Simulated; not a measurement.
Clean, relaxed (100) surface of SrCd, space group Pm-3m (No. 221) (top face towards +c; atoms held fixed, by place in the list: 1, 2):

```yaml
crystal:
  lattice:
    - [4.07215, 0.00000, 0.00000]
    - [0.00000, 4.07215, 0.00000]
    - [0.00000, 0.00000, 23.10823]
  atoms:
    - { symbol: Sr, position: [0.50000, 0.50000, 0.36783] }
    - { symbol: Cd, position: [0.00000, 0.00000, 0.45594] }
    - { symbol: Sr, position: [0.50000, 0.50000, 0.54521] }
    - { symbol: Cd, position: [0.00000, 0.00000, 0.63107] }
```

All numbers below come from an electronic-structure code, DFT PBE, scalar-relativistic, plane waves, PAW. Cutoff 420 eV; k points 7×7×1 on the computed 4-atom cell (Γ-centred); Gaussian smearing, width 0.10 eV; no spin polarisation. The cell repeats along c with a dipole correction in the vacuum.

The adsorption energy is E(slab + adsorbate) − E(slab) − E(free adsorbate, spin-polarised where open-shell). Heights count from the highest slab atom after relaxation. Δp counts per cell along +c. With the adsorbate the cell is lengthened along c to keep the vacuum.

An adsorbate (one adsorbate per 16.6 Å²) relaxed from the hollow (over Sr) at (0.50, 0.50) site binds with -2.73 eV, its anchoring atom 0.83 Å over the highest slab atom; the slab's dipole changes by -0.062 e·Å and the work function by +0.41 eV.

**Question.** Which adsorbate is it? It is a single metal atom.

**Answer.** Al (atom). Other answers can fit too; this one was computed.

Each end is the local minimum or symmetric point that its start leads to. The slab is only 6.1 Å thick, so the energies aren't converged with thickness.

For at least one of the starts the bottom face's work function also shifts by over 0.1 eV: the slab is too thin to screen the adsorbate, so the work functions aren't converged with thickness.

The adsorbed runs have no spin polarisation, so weakly bound open-shell ends lie too high.

In some of the runs charge leaks into the vacuum, so their work functions can be off.

Wall times, where recorded: PBE cell relaxation (2 atoms), 20 s on one thread of Arm Neoverse V1; PBE relaxation (4 runs, 4 to 5 atoms), 32 to 78 s each on one thread (processor not recorded); PBE single point, 9.5 min on 4 threads (processor not recorded). Each time covers all that its run computed. Some hosts were shared with other jobs. The program was a development build.
